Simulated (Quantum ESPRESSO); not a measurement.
# Electric field gradients in NaBH$_{4}$

```
CELL_PARAMETERS angstrom
      8.15022     0.00000     0.00000
      0.00000     4.40111     0.00000
      0.00000     0.00000     6.03646
ATOMIC_POSITIONS crystal
  Na 0.64024 0.25000 0.26820
  Na 0.35976 0.75000 0.73180
  Na 0.85976 0.75000 0.76820
  Na 0.14024 0.25000 0.23180
  B  0.10580 0.25000 0.73010
  B  0.89420 0.75000 0.26990
  B  0.39420 0.75000 0.23010
  B  0.60580 0.25000 0.76990
  H  0.98038 0.25000 0.61875
  H  0.01962 0.75000 0.38125
  H  0.51962 0.75000 0.11875
  H  0.48038 0.25000 0.88125
  H  0.22683 0.25000 0.60980
  H  0.77317 0.75000 0.39020
  H  0.27317 0.75000 0.10980
  H  0.72683 0.25000 0.89020
  H  0.89006 0.97629 0.15097
  H  0.10994 0.02371 0.84903
  H  0.60994 0.02371 0.65097
  H  0.39006 0.97629 0.34903
  H  0.39006 0.52371 0.34903
  H  0.60994 0.47629 0.65097
  H  0.10994 0.47629 0.84903
  H  0.89006 0.52371 0.15097
```
The geometry is a computed Materials Project entry, not a measured one. It is NaBH4 in Pnma; whether this form has been observed was not checked. Stability against distortions was not tested.

Principal values are ordered |Vxx| ≤ |Vyy| ≤ |Vzz|, η = (Vxx − Vyy)/Vzz, and C_Q = eQVzz/h is given by its size. Cores are frozen. Against all-electron runs on small test molecules, this scheme's |Vzz| missed by −3 to +1 % on H. The structure is static (0 K, no zero-point motion).

Quadrupole moments taken as inputs (sizes, barn, from the tables of PySCF and pymatgen): ²³Na 0.104, ¹¹B 0.0406, ²H 0.00286.

Q: What do the calculations give at each independent site (field gradients by PBE PAW (JTH datasets; density from pw.x of a modified build of Quantum ESPRESSO, gradients reconstructed from it by a script), 30 Ha, k-mesh 3×5×4 through Γ)?

A: 
```
site                                  site symmetry  Vzz (10²¹ V/m²)   η_Q        ∣C_Q∣ (MHz)
------------------------------------  -------------  ---------------  ----  -----------------
Na (atoms 1, 2, 3, 4)                             m        under 0.2     –  under 0.49 (²³Na)
B (atoms 5, 6, 7, 8)                              m        under 0.2     –   under 0.19 (¹¹B)
H1 (atoms 9, 10, 11, 12)                          m             1.75  0.01          0.12 (²H)
H2 (atoms 13, 14, 15, 16)                         m             1.73  0.01          0.12 (²H)
H3 (atoms 17, 18, 19, 20, 21, 22, …)              1             1.70  0.01          0.12 (²H)
```
